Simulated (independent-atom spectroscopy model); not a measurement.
## Ga₃Os: electron backscattering and penetration

Material: Ga₃Os, density 9.28 g/cm³ (from a DFT-relaxed cell). Monte Carlo simulation with 6000 electron tracks, free-atom Dirac elastic cross sections and the Joy-Luo stopping power; no straggling, secondaries or channelling.

Input settings:

```yaml
task: "sem"
elements: ["Ga", "Os"]
counts: [3, 1]
density: 9.28   # g/cm^3
beam_energy: [15, 20, 25]   # keV
tilt: 0   # deg
```

Beam tilt 0° from the normal.

```tsv
beam (keV)	backscatter coefficient	mean exit energy / beam energy	depth holding 99 % of tracks (nm)	median deposition depth (nm)	radius holding 90 % of exits (nm)
15	0.39	0.73	670	200	360
20	0.39	0.73	1000	300	570
25	0.40	0.74	1500	450	790
```

Run: 1.8 s of CPU time on 1 thread of Intel(R) Xeon(R) Processor @ 2.60GHz (shared host), peak memory 0.87 GiB.
